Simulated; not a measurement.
## Notes on TaP

```
Ta P
1.0
     0.00000    3.30564    0.00000
     3.30564    0.00000    0.00000
     1.65282    1.65282   -5.65335
Ta P
2 2
Cartesian
  0.0000 0.0000 0.0000
  1.6528 3.3056 -2.8267
  1.6528 1.6528 0.0000
  3.3056 1.6528 -2.8267
```

Level: PBE, no spin polarisation; 420 eV; 11×11×11 Γ-centred mesh; fermi-dirac occupations (width 0.1 eV); the program, fixed geometry.

Problem. How is the charge shared?

Solution. Bader charges in e: Ta +1.11, P -1.11. In the mean Ta gives up most and P takes most.

Problem. What happens at the Fermi level?

Solution. It is a metal, with about 2.1 states/eV a cell as the mean within 0.25 eV of the Fermi level, mostly Ta d (66 %) and P p (25 %).

Problem. Is the cell too large or too small?

Solution. The pressure is 24.0 GPa (compression positive), so with the atoms held at these fractions the cell would first expand. The principal stresses -10.3, 41.2, 41.2 GPa differ, so its shape would change too.

Problem. Is it stable against the elements?

Solution. -0.03 eV an atom against the elements' usual phases (free molecules for gases, crystals otherwise, with no correction for O₂ or N₂), too near zero to call. Relaxing would lower it.

Origin: a database entry at a rescaled volume. Caveats: atoms or cell far from equilibrium.

The run behind this (4 atoms in its input) took 47 s of wall time on one thread (processor not recorded). The program was a development build.
